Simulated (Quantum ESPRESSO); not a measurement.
## Quadrupole interaction in KSc(MoO4)2

```xyz
12
Lattice="5.8850 0.0000 0.0000 -2.9425 5.0966 0.0000 0.0000 0.0000 7.4049" Properties=species:S:1:pos:R:3 pbc="T T T"
K      0.0000     0.0000     3.7024
Sc     0.0000     0.0000     0.0000
Mo     0.0000     3.3977     1.8377
Mo     2.9425     1.6989     5.5671
O      1.4521     0.8384     6.1318
O      1.4904     4.2582     1.2730
O      4.4329     0.8384     6.1318
O     -1.4904     4.2582     1.2730
O      2.9425     3.4198     6.1318
O      0.0000     1.6768     1.2730
O      0.0000     3.3977     3.5867
O      2.9425     1.6989     3.8182
```
The cell comes from the Materials Project (a computed structure). It is KSc(MoO4)2 in P-3m1; whether this form has been observed was not checked. Stability against distortions was not tested. Forces on the atoms reach 0.97 eV/Å at this level. The run has no spin polarisation.

Principal values are ordered |Vxx| ≤ |Vyy| ≤ |Vzz|, η = (Vxx − Vyy)/Vzz, and C_Q = eQVzz/h is given by its size. Cores are frozen. Against all-electron runs on small test molecules, this scheme's |Vzz| missed by +10 % on K, −11 % on Sc, +6 % on Mo, −2 to +6 % on O. The structure is static (0 K, no zero-point motion).

Quadrupole moments taken as inputs (sizes, barn, from the tables of PySCF and pymatgen): ³⁹K 0.0585, ⁴⁵Sc 0.22, ⁹⁵Mo 0.022, ¹⁷O 0.0256.

What do the calculations give at each independent site (field gradients by a PBE PAW density (pw.x of a modified build of Quantum ESPRESSO, JTH datasets) with the all-electron reconstruction of Petrilli and co-workers, 22.5 Ha, k-mesh 5×5×3 through Γ)?


```
site                          site symmetry  Vzz (a.u.)   η_Q  ∣C_Q∣ (MHz)
----------------------------  -------------  ----------  ----  -----------
K (atom 1)                              -3m      -0.197  0.00   2.70 (³⁹K)
Sc (atom 2)                             -3m      -0.111  0.00  5.76 (⁴⁵Sc)
Mo (atoms 3, 4)                          3m       0.270  0.00  1.39 (⁹⁵Mo)
O1 (atoms 5, 6, 7, 8, 9, 10)              m       0.299  0.42   1.80 (¹⁷O)
O2 (atoms 11, 12)                        3m       0.062  0.00   0.37 (¹⁷O)
```
